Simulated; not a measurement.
# Epitaxial strain in SrTl₂: moduli and critical thickness

All numbers below come from DFT PBEsol, scalar-relativistic, plane waves, PAW. (420 eV cutoff, 12×12×6 k-mesh, Gaussian smearing of 0.10 eV, no spin polarisation)

The relaxed crystal:

```yaml
crystal:
  lattice:
    - [5.09785, 0.00000, 0.00000]
    - [-2.54893, 4.41487, 0.00000]
    - [0.00000, 0.00000, 8.12339]
  atoms:
    - { symbol: Sr, position: [0.00000, 0.00000, 0.25000] }
    - { symbol: Sr, position: [0.00000, 0.00000, 0.75000] }
    - { symbol: Tl, position: [0.33333, 0.66667, 0.45230] }
    - { symbol: Tl, position: [0.66667, 0.33333, 0.95230] }
    - { symbol: Tl, position: [0.33333, 0.66667, 0.04770] }
    - { symbol: Tl, position: [0.66667, 0.33333, 0.54770] }
```

The a-b plane is strained alike in both directions, as on a substrate, while c and the atoms relax within the symmetry that the strain leaves. Stress is positive in compression; energies are free energies at the smearing used, per atom. In a metal the modulus and the response of c depend on the k mesh and the smearing, and in simple metals such as Al they can be off by tens of per cent.

Spin–orbit coupling is left out, which can shift energies with elements as heavy as these.

| strain (%) | c (Å) | σ in plane (GPa) | ΔE (meV/atom) |
| --- | --- | --- | --- |
| -6.0 | 8.7234 | 5.84 | 66.39 |
| -4.0 | 8.4371 | 3.90 | 28.68 |
| -2.0 | 8.2467 | 1.89 | 7.03 |
| +0.0 | 8.1234 | -0.01 | 0.00 |
| +2.0 | 8.0382 | -1.66 | 6.60 |
| +4.0 | 7.9702 | -2.98 | 24.78 |
| +6.0 | 7.8776 | -3.87 | 51.87 |

Get the biaxial modulus twice, from the stresses and from the energies of the innermost pair.

From stress: M = −Δσ/Δε = (1.89 − (-1.66)) / 0.040 = 89 GPa. Two in-plane directions each store σε/2, so the energy density is Mε²: M = (mean ΔE)/(V ε²) = 6.82 meV / (30.471 Å³ × 0.020²) × 0.16022 GPa Å³/meV = 90 GPa. The two agree.

How well does Mε², with M from the stresses, predict the outermost points?

60.8 meV predicted against 66.4 computed at -6.0 %; 60.8 meV predicted against 51.9 computed at +6.0 %. Compression costs more than stretching, the usual sign of bonds that stiffen as they shorten.

How does c respond, and up to what thickness can a film with 1 % or 2 % misfit stay coherent on a thick substrate?

c answers with ε_c = −0.64 ε. In an isotropic solid that ratio is 2ν/(1 − ν), so ν = r/(2 + r) = 0.24. A film of thickness h stores Mε²h per area, 8.9 mJ/m² per nm at 1 %. The Matthews–Blakeslee balance for pure edge misfit dislocations, h = b/(8πf(1 + ν)) × (ln(h/b) + 1), with b taken as the in-plane vector a = 5.10 Å, solved by iteration, gives 5.5 nm at f = 1 % and 1.9 nm at 2 %. This is an isotropic estimate in which the moduli cancel; the real Burgers vector, glide system, anisotropy and slow kinetics can shift it by a factor of a few, mostly upward.

Cost: 7 runs of about 11 core-minutes in all, on AMD EPYC 7R32 (Zen 2) (shared hosts).